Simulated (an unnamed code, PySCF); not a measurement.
## H2FGa (SMILES [F][GaH2]): properties at several levels of theory

**Molecular properties.** Dipole moment: 2.45 D (CAM-B3LYP/def2-TZVPD, PySCF) [1]. Dipole moment: 2.24 D (PBE/def2-TZVPD, PySCF) [1]. Highest occupied level: -10.45 eV (CAM-B3LYP/def2-TZVPD, PySCF) [1]. Highest occupied level: -7.60 eV (PBE/def2-TZVPD, PySCF) [1]. Mean static polarisability: 29.5 bohr³ (CAM-B3LYP/def2-TZVPD, PySCF) [1]. Mean static polarisability: 31.4 bohr³ (PBE/def2-TZVPD, PySCF) [1]. Orbital gap: 9.62 eV (CAM-B3LYP/def2-TZVPD, PySCF) [1]. Orbital gap: 5.11 eV (PBE/def2-TZVPD, PySCF) [1]. Atomisation energy: 252.4 kcal/mol (CCSD(T)/CBS(cc-pVQZ,cc-pV5Z) + [CCSDT(Q) - CCSD(T)]/cc-pVQZ + [CCSDTQ - CCSDT(Q)]/cc-pVDZ, the unnamed code) [2].

[1] gas phase, geometry B3LYP-D3(BJ)/def2-TZVP. [2] electronic, to ground-state atoms. No spin-orbit coupling.

Each value carries the errors of the level beside it; levels differ from row to row.
